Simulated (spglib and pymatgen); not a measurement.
Here is the system:

```
TaSi2
1.0
    4.76863     0.00000     0.00000
   -2.38432     4.12975     0.00000
    0.00000     0.00000     6.52141
Ta Si
3 6
Direct
  0.00000   0.50000   0.16667
  0.50000   0.00000   0.50000
  0.50000   0.50000   0.83333
  0.84139   0.68277   0.50000
  0.15862   0.84139   0.83333
  0.31723   0.15862   0.16667
  0.15861   0.31723   0.50000
  0.84138   0.15861   0.83333
  0.68277   0.84138   0.16667
```

### Question
What is the symmetry of this crystal? Give space group, standard cell and sites.

### Answer
Hexagonal, point group 622, Pearson symbol hP9; the primitive cell holds 9 atoms. Sites, in one of the equivalent choices of origin:

Space group P6₂22 (No. 180); a = 4.7686 Å, b = 4.7686 Å, c = 6.5214 Å, α = 90.00°, β = 90.00°, γ = 120.00°

| atom | site | symmetry | x | y | z |
|---|---|---|---|---|---|
| Ta | 3d | 222 | 0.5000 | 0.0000 | 0.5000 |
| Si | 6j | ..2 | 0.3172 | 0.1586 | 0.1667 |

Structure: Materials Project mp-517, relaxed with DFT. (spglib and pymatgen; tolerance 0.01 Å.)
